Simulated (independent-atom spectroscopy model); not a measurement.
Simulated characterisation of P₂S₅

Density 1.922 g/cm³ (from a DFT-relaxed cell); formula mass 222 g/mol; mass fractions P 27.9 %, S 72.1 %.

**Ion backscattering.** Simulated ion backscattering from a thin film (Rutherford cross sections with L'Ecuyer screening, mean atomic weights, no energy loss or resonances); ideal resolution, and atoms about as light as the ion give no peak.

Conditions: 1.5 MeV ⁴He ions, scattering angle 160°.

| energy (keV) | assignment | relative intensity | kinematic factor | cross section (b/sr) |
| --- | --- | --- | --- | --- |
| 906 | P | 35.1 | 0.6040 | 0.532 |
| 922 | S | 100.0 | 0.6145 | 0.607 |

**Neutron scattering length density.** Computed from tabulated neutron scattering lengths and cross sections; absorption goes as the wavelength, and magnetic scattering is left out.

Wavelength 1.798 Å.

* Scattering length density: 1.28 × 10⁻⁶ Å⁻²
* Critical q: 0.00801 Å⁻¹
* Absorption coefficient: 0.0156 cm⁻¹
* Incoherent coefficient: 0.000234 cm⁻¹
* N × coherent cross section (no crystal structure): 0.0610 cm⁻¹
* 1/e length, absorption and incoherent: 632 mm
* X-ray scattering length density at Cu Kα (rₑNΣf₁, Henke): 16.5 × 10⁻⁶ Å⁻²
